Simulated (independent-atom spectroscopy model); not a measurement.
**X-ray reflectivity of B₄C / SiO₂ / V / MoS₂ / SiC**

Model calculation of the specular X-ray reflectivity by Parratt recursion with Névot-Croce roughness and Henke factors; no beam divergence or background; θ is the grazing angle of incidence, not 2θ. Photon energy 10000 eV; layers from the top.

```tsv
layer	density (g/cm³)	thickness (nm)	roughness of its top (nm)
B₄C	2.44	6.42	0.58
SiO₂	2.16	6.99	0.93
V	5.2	9.48	0.42
MoS₂	4.64	6.72	0.79
SiC	3.21	substrate	0.14
```

(θ (°), log₁₀ R): (0.080, 0.00), (0.110, 0.00), (0.140, 0.00), (0.170, -0.01), (0.200, -0.04), (0.230, -0.31), (0.260, -0.63), (0.290, -0.83), (0.320, -1.25), (0.350, -1.54), (0.380, -1.78), (0.410, -2.38), (0.440, -3.01), (0.470, -2.79), (0.500, -2.97), (0.530, -2.77), (0.560, -2.46), (0.590, -2.47), (0.620, -2.80), (0.650, -3.59), (0.680, -4.62), (0.710, -4.28), (0.740, -3.95), (0.770, -3.40), (0.800, -3.19), (0.830, -3.30), (0.860, -3.70), (0.890, -4.29), (0.920, -4.46), (0.950, -4.74), (0.980, -4.41), (1.010, -3.90), (1.040, -3.76), (1.070, -3.94), (1.100, -4.42), (1.130, -4.70), (1.160, -4.56), (1.190, -4.70), (1.220, -4.83), (1.250, -4.56)

The reflectivity stays below one half from 0.23° on. Away from its ends the grid shows 6 minima deeper than 0.02 in log₁₀ R, and log₁₀ R is -4.6 at 1.25°. Above the critical angle this step would barely resolve the fastest fringes.
